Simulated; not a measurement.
TiW2C2O2:
```xyz
7
Lattice="2.9461 0.0000 0.0000 -1.4730 2.5514 0.0000 0.0000 0.0000 42.0000" Properties=species:S:1:pos:R:3 pbc="T T F"
O      1.4730     0.8505    17.1881
W      0.0000     1.7009    18.4012
C      1.4730     0.8505    19.7019
Ti     0.0000     0.0000    21.0000
C      0.0000     1.7009    22.2981
W      1.4730     0.8505    23.5988
O      0.0000     1.7009    24.8119
```
The layer is periodic in x and y and isolated along z.

Relaxed with PBE. Special points in fractions of this cell's reciprocal vectors: Γ (0.000, 0.000, 0.000); M (0.500, 0.000, 0.000); K (0.333, 0.333, 0.000).

Q: List the band energies nearest the Fermi level at these points for PBE in a plane-wave PAW code.

A: In eV from the Fermi level; about four levels below and three above (degenerate sets whole), none deeper than 8.9 eV; points with the same levels are listed once.

```json
[
 {"k": "Γ", "below": "-2.56 -2.56 -1.56 -0.41", "above": "0.03 0.03 0.60 0.60"},
 {"k": "M", "below": "-2.23 -2.16 -1.99 -0.68", "above": "0.88 2.11 2.36"},
 {"k": "K", "below": "-3.31 -3.31 -0.81 -0.65", "above": "1.53 1.53 1.87 1.87"}
]
```

Space group P-3m1 (ordered double-metal MXene-type). The layer was typed in or built on a layer type; whether it exists free-standing was not checked. The cell was relaxed with PBE under the symmetry of its start; its stability against distortions is not shown here. No spin polarisation was allowed. No Hubbard U is applied. Without spin polarisation and U, an open-shell compound can come out a false metal. Scalar-relativistic: spin–orbit coupling is off unless named, which matters more the heavier the elements.

Potentials: the later of the program's two PAW sets.
